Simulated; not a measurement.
# ThTlCuSe3: a ladder of calculations

Cell of run 1: a refined structure from the COD, atoms as given.

Space group Cmcm (No. 63); a = 4.1678, b = 14.2227, c = 10.8476 Å.

| site | Wyckoff | site symmetry | x | y | z |
| --- | --- | --- | --- | --- | --- |
| Th | 4a | 2/m.. | 0.0000 | 0.0000 | 0.0000 |
| Tl | 4c | m2m | 0.5000 | 0.2475 | 0.2500 |
| Cu | 4c | m2m | 0.5000 | 0.9655 | 0.2500 |
| Se7 | 8f | m.. | 0.5000 | 0.8663 | 0.0641 |
| Se11 | 4c | m2m | 0.5000 | 0.5691 | 0.2500 |

One atom of each set is listed; the run and its k-mesh use a cell of 12 atoms with edges of 7.41, 7.41, 10.85 Å.

Relaxed positions (PBE, cell held):

Th (0.0000, 0.0000, 0.0000)
Tl (0.5000, 0.2495, 0.2500)
Cu (0.5000, 0.9667, 0.2500)
Se7 (0.5000, 0.8665, 0.0656)
Se11 (0.5000, 0.5692, 0.2500)

All runs are DFT with the program (plane waves and PAW, scalar-relativistic unless spin–orbit coupling is named, Γ-centred meshes, Fermi–Dirac smearing where given) in this cell.

Run 1: PBE, atoms as given; 420 eV, 7×7×3 k-points, smearing 0.02 eV.
Run 2: PBE, atoms relaxed; 420 eV, 7×7×3 k-points, smearing 0.02 eV.
Run 3: r2SCAN, at the relaxed atoms; 500 eV, 7×7×3 k-points, smearing 0.02 eV.
Run 4: PBE, gradients read without the response of the cores, at the relaxed atoms; 420 eV, 7×7×3 k-points, smearing 0.02 eV.

| run | Th V_zz (η) | Tl V_zz (η) | Cu V_zz (η) | Se7 V_zz (η) | Se11 V_zz (η) |
| --- | --- | --- | --- | --- | --- |
| 1 | -8.30 (0.68) | 4.25 (0.27) | 0.17 (0.78) | 11.95 (0.29) | -12.80 (0.79) |

The results of the other runs, out of order. V_zz in 10²¹ V/m².

```tsv
result	Th V_zz (η)	Tl V_zz (η)	Cu V_zz (η)	Se7 V_zz (η)	Se11 V_zz (η)
A	-6.95 (0.86)	3.64 (0.49)	-0.30 (0.57)	10.89 (0.27)	-11.70 (0.86)
B	-8.00 (0.88)	3.90 (0.45)	0.15 (0.08)	11.52 (0.29)	-12.64 (0.83)
C	-8.13 (0.78)	3.87 (0.44)	0.19 (0.83)	11.06 (0.29)	-12.11 (0.84)
```

(1) Which result belongs to which run?

Answers

(1) A is run 3, B is run 2, C is run 4. Taken one at a time, the functional (r2SCAN with its higher cutoff) moves the tensors on these sites by up to 1.07 (largest principal value of the change, on Th), the positions of the atoms (as given or relaxed) by 0.86 (Th), the response of the cores by 0.84 (Th). On some sites the largest principal value moves to another axis from run to run, and the sign of V_zz can flip with it. On Cu V_xx and V_yy change places between runs (or their axes turn by over 50°), so η hides a larger change.

Time and hardware: 4 timed runs behind this (inputs of 12 atoms) took 38 to 81 s of wall time each, on one thread of AMD EPYC 9R45 (Zen 5). Launch command: `dft run input.yaml --threads 1 --pin off --max-ram 3072MiB --backend cpu --events-out ev --progress --plain --runs-dir out`. The hosts were shared, and the program was a development build.
